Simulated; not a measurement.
# How the vibrations of MnPt change with volume

Method: DFT LDA, scalar-relativistic, plane waves, PAW. Settings: 420 eV plane-wave cutoff, Γ-centred 16×16×12 mesh, Gaussian smearing of 0.20 eV. Collinear spin, site moments 1.9, 0.1 μB. Phonons by linear response, acoustic sum rule imposed.

Equilibrium structure at this level:
```xyz
2
Lattice="2.6381 0.0000 0.0000 0.0000 2.6381 0.0000 0.0000 0.0000 3.6835" Properties=species:S:1:pos:R:3 pbc="T T T"
Mn    0.0000    0.0000    0.0000
Pt    1.3191    1.3191    1.8417
```

In a metal, frequencies depend on the k mesh and the smearing, soft modes most. Spin–orbit coupling is left out, which matters for heavy elements.

Cells at 0.98 and 1.02 times the equilibrium volume were relaxed in shape and atoms as far as symmetry leaves them free; γ = −d ln ν / d ln V, modes matched by rank.

Q: Give the optical frequencies at Γ (cm⁻¹) at the three volumes and the mode Grüneisen parameters.

A:
| 0.98 V | V | 1.02 V | γ | degeneracy |
| --- | --- | --- | --- | --- |
| 196 | 188 | 182 | 1.81 | 2 |
| 257 | 249 | 243 | 1.41 | 1 |

Q: What pressures hold the two strained cells, and what bulk modulus follows?

A: 5.23 GPa at 0.98 V and -4.26 GPa at 1.02 V, so B = −dP/d ln V ≈ 237 GPa.

Wall-clock times, where recorded: LDA fixed-volume relaxation (2 runs, 2 atoms), 49 to 58 s each; LDA phonon run (3 runs), 2.2 to 2.4 min each; LDA cell relaxation (2 atoms), 2.5 min. They ran on one thread of Intel Xeon 6975P-C (Granite Rapids). The times give a sense of scale, and aren't a controlled comparison. The hosts were shared with other jobs. The program was a development build.
